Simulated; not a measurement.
One crystal and one scan (energy over volume and axial ratio) at two levels, PBE (plane waves to 420 eV, PAW, scalar-relativistic) and r2SCAN (plane waves to 500 eV, PAW, scalar-relativistic), each from its own relaxed cell and on its own mesh. The cell shown is that of PBE.

CsSnBr3 (cubic perovskite)

```
CELL_PARAMETERS angstrom
      5.89642     0.00000     0.00000
      0.00000     5.89642     0.00000
      0.00000     0.00000     5.89642
ATOMIC_POSITIONS crystal
  Cs 0.00000 0.00000 0.00000
  Sn 0.50000 0.50000 0.50000
  Br 0.00000 0.50000 0.50000
  Br 0.50000 0.50000 0.00000
  Br 0.50000 0.00000 0.50000
```

Grid over V/V₀ and (c/a)/(c/a)₀, subscript 0 meaning the relaxed cell; the conventional c axis lies along z; no internal relaxation.

E stands for the smeared free energy. CsSnBr3 was placed on the cubic-perovskite prototype, the structure it takes from about room temperature upwards; on cooling it distorts to lower symmetry. CsSnBr3 was relaxed with its symmetry unable to fall. Percentages come from the unrounded values.

```csv
quantity,PBE,r2SCAN,PBE − r2SCAN
Lattice constant a (Å),5.896,5.828,+0.068 (+1.2 %)
"Band gap of the relaxed cell, no spin-orbit coupling (eV)",0.65,0.64,+0.01 (+1 %)
"Shear modulus C′ = (C11 − C12)/2 (fit, atoms clamped) (GPa)",18,21,-3 (-16 %)
```

PBE gives the higher value for: lattice constant a. PBE gives the lower value for: shear modulus C′. They agree on: band gap of the relaxed cell, no spin-orbit coupling (within 1.5 %). Neither level is exact: the differences show how much the result hangs on the functional.

(A scan under strain: stresses follow from slopes of the energy per volume, elastic moduli from its curvatures.)
